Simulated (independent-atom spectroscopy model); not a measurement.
**X-ray reflectivity of Au / Si**

Model calculation of the specular X-ray reflectivity by Parratt recursion with Névot-Croce roughness and Henke factors; no beam divergence or background; θ is the grazing angle of incidence, not 2θ. Photon energy 17479.3 eV; layers from the top.

```
layer  density (g/cm³)  thickness (nm)  roughness of its top (nm)
   Au            17.12            6.73                       0.13
   Si             2.33       substrate                       0.91
```

(θ (°), log₁₀ R): (0.100, -0.05), (0.150, -0.10), (0.200, -0.20), (0.250, -0.41), (0.300, -0.85), (0.350, -1.66), (0.400, -2.31), (0.450, -2.08), (0.500, -2.12), (0.550, -2.38), (0.600, -2.75), (0.650, -3.02), (0.700, -3.05), (0.750, -3.09), (0.800, -3.20), (0.850, -3.36), (0.900, -3.51), (0.950, -3.61), (1.000, -3.69), (1.050, -3.77), (1.100, -3.86), (1.150, -3.96), (1.200, -4.04), (1.250, -4.13), (1.300, -4.20), (1.350, -4.28), (1.400, -4.35), (1.450, -4.42), (1.500, -4.49), (1.550, -4.56), (1.600, -4.63), (1.650, -4.69), (1.700, -4.76), (1.750, -4.82), (1.800, -4.88), (1.850, -4.94), (1.900, -5.00), (1.950, -5.06), (2.000, -5.12), (2.050, -5.18), (2.100, -5.24), (2.150, -5.29), (2.200, -5.35), (2.250, -5.40), (2.300, -5.46), (2.350, -5.51), (2.400, -5.56), (2.450, -5.62), (2.500, -5.67), (2.550, -5.72)

The reflectivity stays below one half from 0.25° on. Away from its ends the grid shows 1 minimum deeper than 0.02 in log₁₀ R, and log₁₀ R is -5.7 at 2.55°.
